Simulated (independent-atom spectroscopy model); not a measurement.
**Co₄TeO₈: microprobe k-ratios**

Material: Co₄TeO₈, density 5.25 g/cm³ (from a DFT-relaxed cell). k-ratios are calculated against notional pure-element standards by Monte Carlo with 8000 tracks; absorption is included, secondary fluorescence is not, and H to Be give no line. Absorption of lines under 1 keV comes from tables that are poor there, so their k-ratios are uncertain by tens of per cent; lines near an edge of the matrix are ill-defined too.

Beam 20 keV at normal incidence, take-off angle 40°.

```
 line  mass share (%)  k-ratio  k / mass fraction  escaping fraction  mean depth (nm)
Co Kα            48.0    0.452               0.94               0.95              440
Te Lα            26.0    0.225               0.87               0.89              500
 O Kα            26.1    0.198               0.76               0.34              590
```

Run: 0.91 s of CPU time on 1 thread of Intel(R) Xeon(R) Processor @ 2.60GHz (shared host), peak memory 0.87 GiB. The time includes the standards where they had not yet been cached.
